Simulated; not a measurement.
# MgSe: computed property card

MgSe:
```cif
data_Mg4Se4
_chemical_formula_sum 'Se4 Mg4'
_space_group_name_H-M_alt 'F-43m'
_space_group_IT_number 216
_space_group_name_Hall 'F -4 2 3'
_cell_length_a 5.94691
_cell_length_b 5.94691
_cell_length_c 5.94691
_cell_angle_alpha 90.000
_cell_angle_beta 90.000
_cell_angle_gamma 90.000
loop_
_atom_site_label
_atom_site_type_symbol
_atom_site_symmetry_multiplicity
_atom_site_Wyckoff_symbol
_atom_site_fract_x
_atom_site_fract_y
_atom_site_fract_z
_atom_site_occupancy
Se1 Se 4 c 0.25000 0.25000 0.25000 1
Mg1 Mg 4 a 0.00000 0.00000 0.00000 1
```
(The calculation used a cell of 2 atoms; values per cell refer to that cell.)

Space group F-43m (No. 216), zinc blende; conventional cell a = 5.947 Å, b = 5.947 Å, c = 5.947 Å, α = 90.00°, β = 90.00°, γ = 90.00°.

Method: the unnamed program at the r²SCAN level (PAW). Structure relaxed to zero pressure with the same functional. Other levels are named where they apply.

### Cell and energy

| Quantity | Result |
|---|---|
| Volume per atom | 26.29 Å³ |
| Density | 3.26 g/cm³ |
| Formation energy from the elements (no fitted shifts) | -1.47 eV/atom |

### Electronic structure

| Item | Value |
|---|---|
| Band gap | 3.33 eV (direct) |
| Valence-band maximum | at Γ |
| Conduction-band minimum | at Γ |
| Electron effective mass | 0.21 mₑ (isotropic) |
| Electron effective mass with spin–orbit coupling | 0.21 mₑ (isotropic) |
| Hole effective mass, band 1 of 3 at the edge | 1.2 along [100], 14 along [110], 3.1 along [111] (mₑ) |
| Hole effective mass, band 2 of 3 at the edge | 1.2 along [100], 1.2 along [110], 3.1 along [111] (mₑ) |
| Hole effective mass, band 3 of 3 at the edge | 0.27 along [100], 0.23 along [110], 0.21 along [111] (mₑ) |
| Hole effective mass with spin–orbit coupling, band 1 of 2 at the edge | 1.2 along [100], 2.3 along [110], 3.0 along [111] (mₑ) |
| Hole effective mass with spin–orbit coupling, band 2 of 2 at the edge | 0.35 along [100], 0.31 along [110], 0.30 along [111] (mₑ) |
| HSE06 gap on the r²SCAN cell | 3.62 eV |
| Gap with spin–orbit coupling | 3.21 eV |

### Mechanics

| Quantity | Result |
|---|---|
| Bulk modulus (Birch–Murnaghan fit) | 49.6 GPa |
| Pressure derivative B′ | 4.0 |

### Charges

| Quantity | Value |
|---|---|
| Bader charges | Se -1.65, Mg +1.65 e |

A made-up cell: these elements were put on the sites of a structure type; the Crystallography Open Database copy checked does not list it. COD files the formula under space group No. 225. Whether it is the stable phase at ambient conditions was not checked. The r²SCAN relaxation kept the symmetry of its start; its stability against distortions is not shown here. The references are the lowest solids computed at this level, not always the standard phases. Spin–orbit coupling is left out wherever it is not named.

Potentials: the later of the program's two PAW sets.
